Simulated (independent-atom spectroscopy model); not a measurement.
Model calculation of the refractive index n = 1 − δ + i β from Henke atomic scattering factors, independent atoms; the tables cover 30 eV to 30 keV.

The intended calculation: MgCr₃Fe₂O₈, density 4.471 g/cm³, photon energy 1740 eV.

Q: This was typed. What does the program do?

```yaml
formula: Mg8Cr2Fe3O
density: 4.471   # g/cm3
photon_energy: 1740   # eV
```

A: It runs and returns δ = 2.884e-04, β = 6.083e-05. The atom counts were typed in reverse order, Mg₈Cr₂Fe₃O for MgCr₃Fe₂O₈. The sound input gives δ = 2.954e-04 and β = 4.494e-05.
